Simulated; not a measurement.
Rh (fcc (Cu type), Fm-3m) at seven volumes, the unnamed program at the LDA level (PAW), scaled uniformly. One row is withheld.

```tsv
V (Å³/atom)	P (GPa)
12.037	?
12.434	22.99
12.830	10.46
13.227	0.00
13.624	-8.72
14.021	-15.96
14.418	-21.98
```

### Question
Fit the shown pressures and predict the withheld one.

### Answer
P = (3/2)B₀(x^(7/2) − x^(5/2))[1 + (3/4)(B′ − 4)(x − 1)] with x = (V₀/V)^(2/3). Least squares on the six rows gives V₀ = 13.227 Å³/atom, B₀ = 318 GPa, B′ = 5.11. At V = 12.037, x = 1.0649 and P = 38.16 GPa. The run itself gave 38.00 GPa.

The LDA relaxation kept the symmetry of its start. The run is not spin-polarised.

Potentials: the earlier of the program's two PAW sets. The files were generated under PBE; for other functionals the program regenerates the frozen cores, and for LDA and PBEsol the local potential too.
